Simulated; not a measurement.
How far is this ScCu2 from the hull?

Method: DFT PBE, scalar-relativistic, plane waves, PAW. Settings: cutoff 420 eV, Γ-centred meshes spaced at most about 0.3 Å⁻¹, and about 0.25 Å⁻¹ or finer for metals (2π included), Gaussian smearing. No spin polarisation.

Formation energies are uncorrected and refer to the elements' standard structures at the same level.

These are static total energies at zero pressure.

The competitors are the elements and 2 reference phases of this chemical system (from databases or known types: ScCu, ScCu2), relaxed at the same level; other known phases may be missing.

The candidate was reached from: random cell.

```cif
data_structure
_symmetry_space_group_name_H-M 'P 1'
_symmetry_Int_Tables_number 1
_cell_length_a 4.4003
_cell_length_b 4.4003
_cell_length_c 9.4682
_cell_angle_alpha 90.000
_cell_angle_beta 90.000
_cell_angle_gamma 90.000
_cell_volume 183.33
loop_
_atom_site_label
_atom_site_type_symbol
_atom_site_fract_x
_atom_site_fract_y
_atom_site_fract_z
_atom_site_occupancy
Sc1 Sc 0.00000 0.50000 0.00000 1
Sc2 Sc 0.50000 0.00000 0.50000 1
Cu1 Cu 0.00000 0.00000 0.36970 1
Cu2 Cu 0.00000 0.00000 0.86970 1
Cu3 Cu 0.00000 0.00000 0.63030 1
Cu4 Cu 0.00000 0.00000 0.13030 1
```

Task: Is it stable, and against what?

Result: Not the lowest form: another structure of the same formula lies lower. Its formation energy is 1.095 eV/atom. The lowest competing phase at this composition is this:

```
phase       space group             source  share of atoms  ΔE_f (eV/atom)
ScCu2  I4/mmm (No. 139)  Materials Project          1.0000          -0.264
```

The candidate lies 1.36 eV/atom above this phase. The candidate matches no cell in the subsets of the Crystallography Open Database and the Materials Project at hand. The margin is far too high for a likely synthesis.
